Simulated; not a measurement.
The relaxed structure here is a generated cell of Zn: the first start was made by placing the elements on the sites of a structure type, and the end was not matched to a known phase here, so it may be hypothetical. Known forms of Zn include space group No. 194.

The end point of a relaxation of Zn. Space group I4₁/amd (No. 141), AFLOW prototype A_tI4_141_a (A5, as in Sn). The numbers are results of PBE (plane waves to 420 eV, PAW, scalar-relativistic), not measurements.

```cif
data_Zn2
_chemical_formula_sum 'Zn2'
_space_group_name_H-M_alt 'P 1'
_space_group_IT_number 1
_cell_length_a 3.90382
_cell_length_b 3.90382
_cell_length_c 3.90382
_cell_angle_alpha 96.104
_cell_angle_beta 96.104
_cell_angle_gamma 141.939
loop_
_space_group_symop_operation_xyz
  'x, y, z'
loop_
_atom_site_label
_atom_site_type_symbol
_atom_site_fract_x
_atom_site_fract_y
_atom_site_fract_z
_atom_site_occupancy
Zn1 Zn 0.75000 0.25000 0.50000 1
Zn2 Zn 0.00000 0.00000 0.00000 1
```

```json
{
 "volume_per_atom": "17.34 Å³",
 "density": "6.26 g/cm³",
 "band_gap": "zero (metallic)",
 "Density of states at the Fermi level": "about 0.33 states/eV/atom (0.05 eV Fermi–Dirac broadening, 20×20×20 k-mesh)",
 "shortest_distances": "Zn–Zn 2.55 Å",
 "k-mesh": "20×20×20"
}
```

No spin polarisation in the result.

The run could not lose the symmetry of its start: the end is stationary, and may be a saddle point rather than a minimum.

All atoms sit on sites fixed by symmetry, so only the cell could relax.
